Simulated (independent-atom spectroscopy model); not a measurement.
Ion backscattering of CeSiRu

Material: CeSiRu, density 7.365 g/cm³ (from a cell in the Crystallography Open Database). Simulated ion backscattering from a thin film (Rutherford cross sections with L'Ecuyer screening, mean atomic weights, no energy loss or resonances); ideal resolution, and atoms about as light as the ion give no peak.

Input settings:

```yaml
task: "rbs"
elements: ["Ce", "Si", "Ru"]
counts: [1, 1, 1]
density: 7.365   # g/cm^3
ion: "He"
ion_energy: 2.0   # MeV
scattering_angle: 150   # deg
```

Conditions: 2 MeV ⁴He ions, scattering angle 150°.

```
energy (keV)  assignment  relative intensity  kinematic factor  cross section (b/sr)
        1170          Si                 5.7            0.5852                 0.281
        1725          Ru                57.7            0.8625                  2.85
        1798          Ce               100.0            0.8988                  4.94
```
